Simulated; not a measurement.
## PaGa3 in the BiF3-type structure

Level of theory: DFT, PBEsol, scalar-relativistic, collinear spin; plane waves to 420 eV with PAW datasets, Γ-centred 8×8×8 mesh, 0.05 eV Gaussian smearing; PAW files: the program's generated set soft_2.

```xyz
4
Lattice="0.0000 3.3584 3.3584 3.3584 0.0000 3.3584 3.3584 3.3584 0.0000" Properties=species:S:1:pos:R:3 pbc="T T T"
Pa    0.0000    0.0000    0.0000
Ga    3.3584    3.3584    3.3584
Ga    1.6792    1.6792    1.6792
Ga    5.0376    5.0376    5.0376
```

This is a trial structure made by placing the elements on a prototype's sites, so it needn't be the stable form.

Magnetic state: ferromagnetic, site spin moments Pa 0.24 μB.

Cell and atoms are those of this level's equilibrium.

The cell has space group Fm-3m (read at 0.01 Å). In it the stress is -0.04, -0.04, -0.04, 0.00, 0.00, 0.00 GPa and the largest force component 0.000 eV/Å. Each change below starts from this cell, without further relaxation. Stress is in GPa, positive in compression, in the order xx, yy, zz, yz, xz, xy; energies are counted from the cell above and are free energies with the smearing's entropy, which match forces and stress in a metal.

Task: What happens when atom 3 (Ga) is moved by 0.05 Å along y?

Result: The energy changes by 6.5 meV per cell, and the force on it along the shift is -0.261 eV/Å (−F/u = 5.22 eV/Å²). Stress: 0.03, -0.05, 0.03, 0.00, -0.62, 0.00.
```
atom  Fx (eV/Å)      Fy     Fz
 Pa1      0.000   0.179  0.000
 Ga2      0.000   0.060  0.000
 Ga3      0.000  -0.261  0.000
 Ga4      0.000   0.022  0.000
```
In a harmonic crystal the energy would rise by −½F·u = ½ × 5.22 × 0.05² eV = 6.5 meV, which matches.

Spin–orbit coupling, which matters for such heavy elements, is left out. Site moments are of spin, integrated over atomic spheres.

Time and hardware: of two timed runs behind this (inputs of 4 atoms), the shorter took 28 s of wall time and the longer 41 s, on 4 threads (processor not recorded). Of these: PBEsol single point, 41 s. The program was a development build.
